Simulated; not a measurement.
The relaxed structure here is a generated cell of ReSe2: the first start was made by placing the elements on the sites of a structure type, and the end was not matched to a known phase here, so it may be hypothetical.

The end point of a relaxation of ReSe$_{2}$. Space group P4₂/nmc (No. 137). These are r2SCAN (plane waves to 500 eV, PAW, scalar-relativistic) values and carry that method's errors.

```cif
data_Re2Se4
_chemical_formula_sum 'Re2 Se4'
_space_group_name_H-M_alt 'P42/nmc :1'
_space_group_IT_number 137
_space_group_name_Hall 'P 4n 2n -1n'
_cell_length_a 4.28056
_cell_length_b 4.28056
_cell_length_c 6.11624
_cell_angle_alpha 90.000
_cell_angle_beta 90.000
_cell_angle_gamma 90.000
loop_
_space_group_symop_operation_xyz
  'x, y, z'
  '-y+1/2, x+1/2, z+1/2'
  '-x, -y, z'
  'y+1/2, -x+1/2, z+1/2'
  'x+1/2, -y+1/2, -z+1/2'
  '-y, -x, -z'
  '-x+1/2, y+1/2, -z+1/2'
  'y, x, -z'
  '-x+1/2, -y+1/2, -z+1/2'
  'y, -x, -z'
  'x+1/2, y+1/2, -z+1/2'
  '-y, x, -z'
  '-x, y, z'
  'y+1/2, x+1/2, z+1/2'
  'x, -y, z'
  '-y+1/2, -x+1/2, z+1/2'
loop_
_atom_site_label
_atom_site_type_symbol
_atom_site_symmetry_multiplicity
_atom_site_Wyckoff_symbol
_atom_site_fract_x
_atom_site_fract_y
_atom_site_fract_z
_atom_site_occupancy
Re1 Re 2 a 0.00000 0.00000 0.00000 1
Se1 Se 4 d 0.50000 0.00000 0.22613 1
```

For ReSe2, the volume per atom is 18.68 Å³ and the density comes out as 10.20 g/cm³. The band gap is zero (metallic). The density of states at the Fermi level is about 0.69 states/eV/atom (0.05 eV Fermi–Dirac broadening, 9×9×6 k-mesh) and the shortest distances is Re–Se 2.55 Å; Se–Se 3.04 Å. The k-mesh is 9×9×6.

Band energies at high-symmetry points (eV from the Fermi level; labels of this space group; no spin-orbit coupling), from −5 eV up to 4.1 eV:

```tsv
point	energies
Γ	-2.74 -2.74 -1.63 -1.51 -1.33 -0.51 -0.44 -0.19 -0.19 1.56 1.79 3.36 3.36
X	-4.78 -4.78 -4.25 -4.25 -2.34 -2.34 -1.51 -1.51 -0.79 -0.79 0.19 0.19 1.78 1.78 3.21 3.21 3.62 3.62
M	-2.63 -2.63 -2.61 -2.61 -1.86 -1.86 -0.51 -0.51 1.47 1.47 1.90 1.90 3.69 3.69 3.97 3.97
Z	-3.45 -3.45 -1.80 -1.80 -0.95 -0.95 -0.64 -0.64 -0.56 -0.56 2.17 2.17 3.60 3.60 3.97 3.97
R	-4.75 -4.75 -3.18 -3.18 -3.08 -3.08 -2.97 -2.97 -0.88 -0.88 -0.84 -0.84 1.37 1.37 4.04 4.04 4.10 4.10
A	-3.97 -3.97 -3.97 -3.97 -2.67 -2.67 -0.91 -0.91 0.01 0.01 1.24 1.24 1.87 1.87 1.87 1.87
```

No spin polarisation in the result.

The run could not lose the symmetry of its start, so the end can be a saddle point.
